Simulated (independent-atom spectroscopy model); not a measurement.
Calculated thin-foil intensities (RBEB ionisation, xraylib yields and rates) for an ideal detector. Only a fixed set of main lines is modelled (Kα, Kβ; from Sc Lℓ, Lη, Lα, Lβ1-4,6,15, Lγ1-3; from Gd Mα and Mβ, which are rough), and Siegbahn partners within 80 eV are merged at their weighted mean. Lines under 0.5 % are left out. Conditions: 200 keV beam, spectrum up to 20 keV.

Question: Which composition gives this spectrum?

| energy (keV) | relative intensity |
| --- | --- |
| 0.525 | 56.8 |
| 0.615 | 7.8 |
| 0.628 | 2.1 |
| 0.704 | 73.5 |
| 0.718 | 21.0 |
| 0.792 | 4.2 |
| 6.400 | 100.0 |
| 7.058 | 13.4 |

In this model the signal per atom, relative to the largest, is 0.505 for the peak at 0.525, 1.00 for the peak at 6.400.

A. Fe₁₆O₇
B. Fe₁₆O₁₁
C. Fe₈O₉
D. Fe₁₆O₉

Answer: C. Assignments: 0.525 O Kα1,2, 0.615 Fe Lℓ, 0.628 Fe Lη, 0.704 Fe Lα1,2, 0.718 Fe Lβ1, 0.792 Fe Lβ3,4, 6.400 Fe Kα1,2, 7.058 Fe Kβ1,3. Intensity over signal per atom gives O 56.8/0.505 ≈ 110, Fe 100.0/1.00 ≈ 100, in the ratio 9 : 8.
